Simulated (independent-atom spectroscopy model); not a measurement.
## X-ray reflectivity of GaN / SiC

Model calculation of the specular X-ray reflectivity by Parratt recursion with Névot-Croce roughness and Henke factors; no beam divergence or background; θ is the grazing angle of incidence, not 2θ. Photon energy 10000 eV; layers from the top.

| layer | density (g/cm³) | thickness (nm) | roughness of its top (nm) |
| --- | --- | --- | --- |
| GaN | 6.13 | 9.54 | 0.34 |
| SiC | 3.21 | substrate | 0.75 |

(θ (°), log₁₀ R): (0.100, -0.01), (0.150, -0.01), (0.200, -0.02), (0.250, -0.28), (0.300, -0.63), (0.350, -1.12), (0.400, -1.76), (0.450, -2.37), (0.500, -2.38), (0.550, -2.30), (0.600, -2.36), (0.650, -2.55), (0.700, -2.85), (0.750, -3.21), (0.800, -3.42), (0.850, -3.38), (0.900, -3.33), (0.950, -3.37), (1.000, -3.50), (1.050, -3.70), (1.100, -3.93), (1.150, -4.08), (1.200, -4.10), (1.250, -4.09), (1.300, -4.13), (1.350, -4.21), (1.400, -4.35), (1.450, -4.50), (1.500, -4.62), (1.550, -4.69), (1.600, -4.72), (1.650, -4.76), (1.700, -4.83), (1.750, -4.93), (1.800, -5.04), (1.850, -5.13), (1.900, -5.21), (1.950, -5.27), (2.000, -5.32), (2.050, -5.39), (2.100, -5.47), (2.150, -5.56), (2.200, -5.64), (2.250, -5.72), (2.300, -5.79), (2.350, -5.85), (2.400, -5.92), (2.450, -6.00), (2.500, -6.07), (2.550, -6.15), (2.600, -6.23), (2.650, -6.30), (2.700, -6.37), (2.750, -6.45), (2.800, -6.52), (2.850, -6.60), (2.900, -6.67), (2.950, -6.75), (3.000, -6.83), (3.050, -6.90)

The reflectivity stays below one half from 0.3° on. Away from its ends the grid shows 2 minima deeper than 0.02 in log₁₀ R, and log₁₀ R is -6.9 at 3.05°.
